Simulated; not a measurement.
**Bi8SeS11 — Bi-209 nuclear quadrupole resonance**

Cell: a structure deposited in the COD, relaxed with PBE at fixed cell and then changed (atom 16 (S) replaced by Se, ions relaxed).

Space group Pm (No. 6); a = 11.1930, b = 3.9940, c = 11.3450 Å.

| site | Wyckoff | site symmetry | x | y | z |
| --- | --- | --- | --- | --- | --- |
| Bi1 | 1b | m | 0.3256 | 0.5000 | 0.4903 |
| Bi2 | 1a | m | 0.8243 | 0.0000 | 0.0129 |
| Bi3 | 1b | m | 0.1745 | 0.5000 | 0.9868 |
| Bi4 | 1a | m | 0.6695 | 0.0000 | 0.5156 |
| Bi5 | 1a | m | 0.0411 | 0.0000 | 0.3329 |
| Bi6 | 1b | m | 0.5313 | 0.5000 | 0.1619 |
| Bi7 | 1a | m | 0.4669 | 0.0000 | 0.8399 |
| Bi8 | 1b | m | 0.9674 | 0.5000 | 0.6625 |
| S9 | 1b | m | 0.2009 | 0.5000 | 0.2822 |
| S10 | 1a | m | 0.6911 | 0.0000 | 0.2152 |
| S11 | 1b | m | 0.3067 | 0.5000 | 0.7850 |
| S12 | 1a | m | 0.8080 | 0.0000 | 0.7172 |
| S13 | 1a | m | 0.1305 | 0.0000 | 0.5479 |
| S14 | 1b | m | 0.6285 | 0.5000 | 0.9507 |
| S15 | 1a | m | 0.3696 | 0.0000 | 0.0508 |
| Se | 1b | m | 0.8666 | 0.5000 | 0.4409 |
| S17 | 1a | m | 0.4444 | 0.0000 | 0.3803 |
| S18 | 1b | m | 0.9438 | 0.5000 | 0.1215 |
| S19 | 1a | m | 0.0561 | 0.0000 | 0.8779 |
| S20 | 1b | m | 0.5533 | 0.5000 | 0.6273 |

One atom of each set is listed; the run and its k-mesh use a cell of 20 atoms with edges of 11.35, 3.99, 11.19 Å.

Level of theory: DFT, PBE, plane waves and PAW, scalar-relativistic, 420 eV cutoff, Γ-centred 3×7×3 k-points, Fermi–Dirac smearing 0.02 eV.

Bi-209: I = 9/2, Q = -516.0 mb (year-2017 value). Static lattice, zero field.

Q: At which frequencies do the Bi-209 NQR lines lie?

A: For I = 9/2 and η = 0 the lines are |C_Q|/24 times 1, 2, 3 and 4; η shifts the lowest up most. At large η the states mix, and weaker lines appear at sums of the main ones; lines under 5 % of the strongest are left out.

| site | atoms | V_zz (10²¹ V/m²) | C_Q (MHz) | η | line frequencies (MHz) |
| --- | --- | --- | --- | --- | --- |
| Bi1 | 1 | 6.32 | -78.9 | 0.74 | 6.79, 8.81, 9.66, 12.6, 15.6 |
| Bi2 | 1 | -7.64 | 95.3 | 0.89 | 9.13, 10.2, 13.4, 14.8, 19.3 |
| Bi3 | 1 | -8.07 | 101 | 0.95 | 10.1, 10.6, 14.8, 15.5, 20.7 |
| Bi4 | 1 | 4.89 | -61.0 | 0.04 | 2.57, 5.07, 7.62, 10.2 |
| Bi5 | 1 | -14.05 | 175 | 0.10 | 7.98, 14.4, 21.9, 29.2 |
| Bi6 | 1 | -18.84 | 235 | 0.12 | 11.0, 19.2, 29.3, 39.1 |
| Bi7 | 1 | -20.1 | 251 | 0.05 | 10.7, 20.8, 31.3, 41.8 |
| Bi8 | 1 | -24.5 | 306 | 0.01 | 12.7, 25.5, 38.2, 51.0 |

Spin–orbit coupling is left out, which by the program's warning shifts gradients at and beside heavy atoms such as Bi by some per cent, and by up to a factor of two. Newer work puts Q(²⁰⁹Bi) near −420 mb, which would lower these couplings by about a fifth.

The relaxation (5 steps) took 8.3 min of wall time (16 min of CPU time) and 1.8 GiB at its peak, on 2 threads of Intel Xeon Processor @ 2.50GHz (Skylake/Cascade Lake) (x86_64; 62 cores open to the job, memory cap 5.0 GiB, no GPU), a shared host with a load of 0.9 a core.
